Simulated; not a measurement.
Ca (bcc (W type), Im-3m) at seven volumes, the unnamed program at the LDA level (PAW), scaled uniformly. One row is withheld.

```json
[
 {"V (Å³/atom)": "34.107", "P (GPa)": "2.12"},
 {"V (Å³/atom)": "35.232", "P (GPa)": "1.31"},
 {"V (Å³/atom)": "36.356", "P (GPa)": "0.61"},
 {"V (Å³/atom)": "37.481", "P (GPa)": "0.00"},
 {"V (Å³/atom)": "38.605", "P (GPa)": "-0.52"},
 {"V (Å³/atom)": "39.729", "P (GPa)": "?"},
 {"V (Å³/atom)": "40.854", "P (GPa)": "-1.37"}
]
```

Problem. Fit the shown pressures and predict the withheld one.

Solution. P = (3/2)B₀(x^(7/2) − x^(5/2))[1 + (3/4)(B′ − 4)(x − 1)] with x = (V₀/V)^(2/3). Least squares on the six rows gives V₀ = 37.487 Å³/atom, B₀ = 18.8 GPa, B′ = 3.80. At V = 39.729, x = 0.9620 and P = -0.98 GPa. The run itself gave -0.98 GPa.

This is a known high-temperature phase of the composition, computed here at zero pressure and temperature. Symmetry was held in the LDA relaxation; its stability against distortions is not shown here.

Potentials: the earlier of the program's two PAW sets. The files were generated under PBE; for other functionals the program regenerates the frozen cores, and for LDA and PBEsol the local potential too.
